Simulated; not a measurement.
A vibration from a frozen displacement in ScAl

Method: DFT PBE, scalar-relativistic, plane waves, PAW. The runs took a 420 eV cutoff, a Γ-centred 14×14×14 mesh and Gaussian smearing (0.15 eV). No spin polarisation. Energies are free energies at this smearing, counted from the undisturbed cell; pressure is positive in compression.

Zero of the scan (as given, not relaxed at this level; it stands at 0.6 GPa, and it needn't be the usual structure):

```
CELL_PARAMETERS angstrom
3.37035 0.00000 0.00000
0.00000 3.37035 0.00000
0.00000 0.00000 3.37035
ATOMIC_POSITIONS crystal
Sc 0.50000 0.50000 0.50000
Al 0.00000 0.00000 0.00000
```

Every Al atom is moved by x along the Cartesian unit vector (1.000, 0.000, 0.000); the cell and all other atoms stay fixed. The cell's volume is 38.28 Å³; the moved atoms weigh 26.982 u together and the others 44.956 u. Some rows repeat others by symmetry and weren't run.

| x (Å) | ΔE (meV/cell) | total force on the moved atoms along the move (eV/Å) | pressure (GPa) |
| --- | --- | --- | --- |
| -0.3000 | 222.54 | 1.4765 | 2.9700 |
| -0.2625 | 170.56 | 1.2952 | 2.4276 |
| -0.2250 | 125.41 | 1.1123 | 1.9523 |
| -0.1875 | 87.15 | 0.9283 | 1.5461 |
| -0.1500 | 55.80 | 0.7434 | 1.2112 |
| -0.1125 | 31.40 | 0.5580 | 0.9491 |
| -0.0750 | 13.96 | 0.3722 | 0.7610 |
| -0.0375 | 3.49 | 0.1861 | 0.6478 |
| 0.0000 | 0.00 | 0.0000 | 0.6100 |
| 0.0375 | 3.49 | -0.1861 | 0.6478 |
| 0.0750 | 13.96 | -0.3722 | 0.7610 |
| 0.1125 | 31.40 | -0.5580 | 0.9491 |
| 0.1500 | 55.80 | -0.7434 | 1.2112 |
| 0.1875 | 87.15 | -0.9283 | 1.5461 |
| 0.2250 | 125.41 | -1.1123 | 1.9523 |
| 0.2625 | 170.56 | -1.2952 | 2.4276 |
| 0.3000 | 222.54 | -1.4765 | 2.9700 |

Question: What frequency belongs to this motion?

Answer: The force constant is k = −dF/dx = 4.963 eV/Å², from the parabola through x = -0.0375, 0 and 0.0375. In every cell the moved atoms swing against the rest, so the mass is μ = m₁m₂/(m₁ + m₂) = 16.862 u, and ν̃ = 521.5 cm⁻¹ × √(|k|/μ) = 283 cm⁻¹. To first order in x, and within 1 %, the force on every atom lies along the move and, within each of the two groups, in proportion to the atom's mass, so this is itself a mode at the zone centre of this cell.

Question: How far does the harmonic law reach?

Answer: At x = -0.300 Å, kx²/2 = 223.32 meV against the computed 222.54 meV (-0.4 %): the well is still close to harmonic there.

Question: The pressure changes with x². What does that say about the frequency under compression?

Answer: With E = k(V)x²/2, k ∝ V^(−2γ) and x scaling with the cell as V^(1/3), P − P0 = −∂E/∂V = (2γ − 2/3) ΔE/V. At x = 0.0750 Å, V(P − P0) = 38.28 × 0.15099 / 160.2 eV = 36.08 meV and ΔE = 13.96 meV, so γ = 1/3 + V(P − P0)/(2ΔE) = 1.63. This is the Grüneisen parameter of the motion under uniform scaling of the cell: shrinking the cell evenly by 1 % in volume raises the frequency by about 1.63 %.

In a metal these slopes depend on the k mesh and the smearing.

Cost: 9 runs of about 1.6 core-minutes in all, on Intel Xeon Processor @ 2.70GHz (shared hosts).